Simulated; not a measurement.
Magnetic orders of MgMnGe

All numbers below come from DFT PBE, scalar-relativistic, plane waves, PAW.

```
CELL_PARAMETERS angstrom
3.97000 0.00000 0.00000
0.00000 3.97000 0.00000
0.00000 0.00000 6.55200
ATOMIC_POSITIONS crystal
Mg 0.50000 0.00000 0.16230
Mg 0.00000 0.50000 0.83770
Mn 0.00000 0.00000 0.50000
Mn 0.50000 0.50000 0.50000
Ge 0.50000 0.00000 0.74830
Ge 0.00000 0.50000 0.25170
```

```json
{"plane-wave cutoff": "420 eV", "Γ-centred k-mesh": "10×10×6", "occupation rule": "Gaussian smearing, 0.1 eV", "list of starting moments (μB, in atom order)": "0 0 4 4 0 0", "check for lower electronic states after the SCF": "off"}
```

Signs run over the atoms with starting moments. The large starts are 0 0 5 5 0 0 μB. The small starts are 0 0 0.5 0.5 0 0 μB. Site moments are spin moments in atom-centred spheres that scale with the neighbour distance. The states are those that the runs reached from these starts; a lower one can exist.

| start | ends | energy above lowest (meV/atom) | site moments (μB) | gap on mesh (eV) | P (GPa) |
| --- | --- | --- | --- | --- | --- |
| no spin | non-magnetic | 186 | none over 0.05 | metal | -8.9 |
| ferromagnetic | ferromagnetic | 18.5 | Mn +2.43 (×2), Ge -0.10 (×2) | metal | -4.2 |
| large parallel starting moments | ferromagnetic | 18.5 | Mn +2.43 (×2), Ge -0.10 (×2) | metal | -4.2 |
| antiferromagnetic in the cell, signs +- | antiferromagnetic | 0.00 | Mn +2.97, Mn -2.97 | metal | -1.1 |
| small parallel starting moments | ferromagnetic | 18.5 | Mn +2.43 (×2), Ge -0.10 (×2) | metal | -4.2 |

Cost: 5 runs of about 7.2 core-minutes in all, on Arm Neoverse V2 (shared hosts).